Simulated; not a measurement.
**A plane-wave run on PaBr$_{4}$**

Input file of the program:

```yaml
crystal:
  lattice:
    - [-4.4501018, 4.4501018, 4.01285812]
    - [4.4501018, -4.4501018, 4.01285812]
    - [4.4501018, 4.4501018, -4.01285812]
  atoms:
    - { symbol: Br, position: [0.361, 0.804, 0.557] }
    - { symbol: Br, position: [0.804, 0.747, 0.443] }
    - { symbol: Br, position: [0.747, 0.804, 0.943] }
    - { symbol: Br, position: [0.804, 0.361, 0.057] }
    - { symbol: Br, position: [0.639, 0.196, 0.443] }
    - { symbol: Br, position: [0.196, 0.639, 0.943] }
    - { symbol: Br, position: [0.253, 0.196, 0.057] }
    - { symbol: Br, position: [0.196, 0.253, 0.557] }
    - { symbol: Pa, position: [0.125, 0.875, 0.25] }
    - { symbol: Pa, position: [0.875, 0.125, 0.75] }
  symmetry: { tolerance: 0.0003 }
kpoints:
  mp_grid: { grid: [6, 6, 6], shift: [0, 0, 0] }
  band_path:
    path:
      - [0.0, 0.0, 0.0]
      - [0.0, 0.0, 0.5]
      - [-0.5, 0.5, 0.5]
      - [0.0, 0.0, 0.0]
      - [0.45328612, 0.45328612, -0.45328612]
    npoints: 13
magnetization:
  spin_polarized: false
scf:
  occupations: { method: fermi_dirac, width: 0.0126 }
  lower_state_search: "off"
  max_iter: 200
hamiltonian:
  pseudopotentials: { kind: paw }
  xc: r2scan
basis:
  ecutwfc: 500
  fft_grid_basis: typed
output:
  forces: true
  stress: true
  eigenvalues: true
  bader: true
  populations: true
  elf: true
  write_potential: true
  volumetric_format: npy
  dos:
    e_range: [-12, 8]
    de: 0.05
    projected: { site_lists: { Br: [Br], Pa: [Pa] } }
checkpoint:
  read: saved_state
```

The run starts from an earlier solution of this cell. 

Parts of the output:

```
Free energy (F): -49673.8665 eV
Harris-Foulkes:  -49673.8665 eV  (|F-HF|=1.84e-9)
Internal energy: -49673.8510 eV  (E = F + TS)
E sigma→0 (E₀):  -49673.8587 eV
Entropy (-TS):   -0.0155 eV (-1.548 meV/atom)
Fermi energy:    6.6860 eV
--- Per-component energies (eV) ---
  E_band       = -359.2480
  E_kinetic    = 1564.5395
  E_local      = -3488.5027  (includes V_loc(G=0)·N_el)
  E_nonlocal   = 953.3259
  E_hartree    = 1069.7622
  E_xc         = -2440.5914
  E_vxc        = -1295.1183  (∫ρ·V_xc dr)
  E_paw        = -43141.7678  (= ΣΔE_a)
  E_vpaw       = -297.7907  (= ΣTr[D̂ρ^β])
  E_aug_tail   = 0.0000  (compensation charges beyond the density's cutoff)
  E_vtau       = 64.7764  (kinetic-family band-sum trace: ∫τ·v_τ [+ j·A + Jᵃ·Aᵃ] dr)
  E_ewald      = -4189.7450
  E_core_change = -0.8717  (= ΣΔE_core)
  E_smearing   = -0.0155  (= −TS)
--- Forces (eV/Å), atoms counted from 1 ---
  atom   1  Br     0.0000     0.4298    -0.3067
  atom   2  Br    -0.4298     0.0000    -0.3067
  atom   3  Br     0.0000    -0.4298    -0.3067
  atom   4  Br     0.4298     0.0000    -0.3067
  atom   5  Br     0.0000    -0.4298     0.3067
  atom   6  Br    -0.4298     0.0000     0.3067
  atom   7  Br     0.0000     0.4298     0.3067
  atom   8  Br     0.4298     0.0000     0.3067
  atom   9  Pa     0.0000     0.0000     0.0000
  atom  10  Pa     0.0000     0.0000     0.0000
--- Stress (GPa, compression-positive) ---
        0.9773       0.0000       0.0000
        0.0000       0.9773       0.0000
        0.0000       0.0000       1.4627
  P = ⅓ Tr σ = 1.1391 GPa (11.391 kbar)
--- Löwdin populations: 10 sites ---
  site symbol       q [e]
     0     Br      7.0320
     1     Br      7.0320
     2     Br      7.0320
     3     Br      7.0320
     4     Br      7.0320
     5     Br      7.0320
     6     Br      7.0320
     7     Br      7.0320
     8     Pa     12.7318
     9     Pa     12.7318
  spilling = 0.0034 (of n_electrons = 82.0000)
```

Total energies depend on the potentials used, so only differences within one code and one set of settings carry meaning.

Origin: a database entry at a rescaled volume. Caveats: many states at the Fermi level without spin polarisation, so a magnetic state may lie lower.

The run behind this (10 atoms in its input) took 2.4 min on one thread (processor not recorded). The program was a development build.
